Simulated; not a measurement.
Method: PBEsol, scalar-relativistic; no spin polarisation; PAW, 600 eV, 10×10×10 k-mesh, Gaussian smearing of 0.05 eV; PAW files: the program's generated set soft_2.

A compound XCu3 has these computed properties.

- Space group: I4/mmm (No. 139)
- Conventional cell: a = 4.921 Å, b = 4.921 Å, c = 7.145 Å, α = 90.00°, β = 90.00°, γ = 90.00°
- Volume: 21.63 Å³/atom
- Band gap: zero (metallic)
- Density of states at the Fermi level: 0.42 states/(eV·atom)
- Formation energy from the elements (0 K, uncorrected): 0.65 eV/atom (unstable against the elements)

Sites: X on 2a, Cu on 2b, Cu on 4d.

Q: Which element is X?
A. Ac
B. Fr
C. Th
D. Ra

A: D. X is Ra, so the compound is RaCu3.

The structure was built from a prototype; whether the compound forms in it isn't claimed.

Scalar-relativistic only: spin–orbit splittings of the heavy atoms' levels are missing.

Time and hardware: the PBEsol single point behind this (4 atoms in its input) took 70 s of wall time on 4 threads (processor not recorded). The program was a development build.
